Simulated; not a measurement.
SiN$_{2}$ in space group Pa-3 (No. 205; Si on 4a, N on 8c) at seven volumes, DFT-r²SCAN with PAW potentials, the cubic cell held fixed and the atoms relaxed at each. One row is withheld.

```csv
V (Å³/atom),P (GPa)
6.637,40.26
6.855,24.73
7.074,11.41
7.293,0.00
7.512,?
7.730,-18.10
7.949,-25.21
```

Fit the shown pressures and predict the withheld one.

Third-order Birch–Murnaghan: P = (3/2)B₀(x^(7/2) − x^(5/2))[1 + (3/4)(B′ − 4)(x − 1)] with x = (V₀/V)^(2/3). Least squares on the six rows gives V₀ = 7.293 Å³/atom, B₀ = 350.6 GPa, B′ = 4.18. At V = 7.512, x = 0.9805 and P = -9.75 GPa. The run itself gave -9.76 GPa.

The start of the workflow was typed in or built on a structure type; neither database checked (COD, Materials Project) lists it. Its standing as an ambient phase is unchecked. The r²SCAN relaxation kept the symmetry of its start; whether a distortion lowers the energy is not shown.

Potentials: the earlier of the program's two PAW sets. The files were generated under PBE; for other functionals the program regenerates the frozen cores, and for LDA and PBEsol the local potential too.
